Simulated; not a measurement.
WN:
```yaml
crystal:
  lattice:
    - [2.82283, 0.00000, 0.00000]
    - [-1.41142, 2.44464, 0.00000]
    - [0.00000, 0.00000, 5.75386]
  atoms:
    - { symbol: W, position: [0.00000, 0.00000, 0.00000] }
    - { symbol: W, position: [0.00000, 0.00000, 0.50000] }
    - { symbol: N, position: [0.33333, 0.66667, 0.25000] }
    - { symbol: N, position: [0.66667, 0.33333, 0.75000] }
```

Relaxed with PBEsol. Special points in fractions of this cell's reciprocal vectors: Γ (0.000, 0.000, 0.000); M (0.500, 0.000, 0.000); K (0.333, 0.333, 0.000); A (0.000, 0.000, 0.500); L (0.500, 0.000, 0.500); H (0.333, 0.333, 0.500).

Q: List the band energies nearest the Fermi level at these points for DFT-PBEsol with PAW potentials.

A: In eV from the Fermi level; about four levels below and three above (degenerate sets whole), none deeper than 8.9 eV; … stands for higher levels left out; points with the same levels are listed once.

| k | below | above |
|---|---|---|
| Γ | -1.89 -1.89 -1.06 -1.06 | 0.96 2.15 2.15 |
| M | -5.44 -5.14 -3.76 -3.62 | 1.04 2.89 3.33 |
| K | -1.38 -1.38 -0.32 -0.32 | 0.72 3.27 5.29 5.29 |
| A | -0.53 -0.53 -0.53 -0.53 | … |
| L | -5.56 -5.56 -3.75 -3.75 | 2.66 2.66 3.35 3.35 |
| H | -7.02 -7.02 -1.96 -1.96 | 1.61 1.61 1.69 1.69 |

Space group P6_3/mmc (NiAs type). The start of the workflow was typed in or built on a structure type; neither database checked (COD, Materials Project) lists it. COD files the formula under space group No. 187, 225, so this cell is another polymorph or a model. Its standing as an ambient phase is unchecked. The PBEsol relaxation kept the symmetry of its start; of distortions, only those at the zone centre were tested. The workflow began spin-polarised and lost its moments. Spin–orbit coupling is left out wherever it is not named.

Potentials: the earlier of the program's two PAW sets. The files were generated under PBE; for other functionals the program regenerates the frozen cores, and for LDA and PBEsol the local potential too.
